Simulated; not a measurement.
## Sn (beta-Sn type, space group I4_1/amd), scan of one atom of the cell

Sn (beta-Sn type, space group I4_1/amd)

```
CELL_PARAMETERS angstrom
     -2.91651     2.91651     1.57919
      2.91651    -2.91651     1.57919
      2.91651     2.91651    -1.57919
ATOMIC_POSITIONS crystal
  Sn 0.75000 0.25000 0.50000
  Sn 0.00000 0.00000 0.00000
```

In this cell atom 1 (Sn, nearest neighbour Sn at 3.022 Å; its periodic images, the nearest 3.16 Å away along z, move with it) is moved by s along Cartesian z, unit vector (0.000, 0.000, 1.000); all other atoms and the cell stay fixed.

These are PBEsol (plane waves to 420 eV, PAW, scalar-relativistic) values and carry that method's errors. k mesh 13×13×13 (Γ-centred), Fermi-Dirac smearing 0.05 eV. The energy includes the smearing's −TS. With partly filled bands, energies and forces of such displacements shift with the k mesh and the smearing. F∥ is the force on the atom along that direction. Sn was relaxed with its symmetry unable to fall. ΔE is measured from the undisplaced structure.

```json
[
 {"s (Å)": "-0.600", "ΔE (eV/cell)": "0.0464", "F∥ (eV/Å)": "0.068"},
 {"s (Å)": "-0.480", "ΔE (eV/cell)": "0.0363", "F∥ (eV/Å)": "0.099"},
 {"s (Å)": "-0.360", "ΔE (eV/cell)": "0.0233", "F∥ (eV/Å)": "0.111"},
 {"s (Å)": "-0.240", "ΔE (eV/cell)": "0.0111", "F∥ (eV/Å)": "0.088"},
 {"s (Å)": "-0.120", "ΔE (eV/cell)": "0.0028", "F∥ (eV/Å)": "0.047"},
 {"s (Å)": "0.000", "ΔE (eV/cell)": "0.0000", "F∥ (eV/Å)": "0.000"},
 {"s (Å)": "0.120", "ΔE (eV/cell)": "0.0028", "F∥ (eV/Å)": "-0.047"},
 {"s (Å)": "0.240", "ΔE (eV/cell)": "0.0111", "F∥ (eV/Å)": "-0.088"},
 {"s (Å)": "0.360", "ΔE (eV/cell)": "0.0233", "F∥ (eV/Å)": "-0.111"},
 {"s (Å)": "0.480", "ΔE (eV/cell)": "0.0363", "F∥ (eV/Å)": "-0.099"},
 {"s (Å)": "0.600", "ΔE (eV/cell)": "0.0464", "F∥ (eV/Å)": "-0.068"}
]
```

What the scan shows:

* **Energy at s = 0.600 Å**: 46.4 meV/cell
* **Force along the line at s = -0.600 Å**: 0.068 eV/Å
* **Symmetry of the curve**: even: the same for both signs
* **Shape of the curve**: a single well with its minimum at or next to zero displacement
* **Force constant k = d²E/ds² at s = 0 (finite differences)**: 0.40 eV/Å²
* **Harmonic estimate at the end of the scan**: ½ks² = 71.8 meV/cell against the computed 46.4 meV/cell, so the well is softer than harmonic there
* **Zone-centre optical wavenumber from k**: 43 cm⁻¹

The 11 points together took around 2.6 core-minutes (rough).

(A displaced cell: forces are minus the slopes of the energy, force constants its curvatures, and phonons follow from these.)
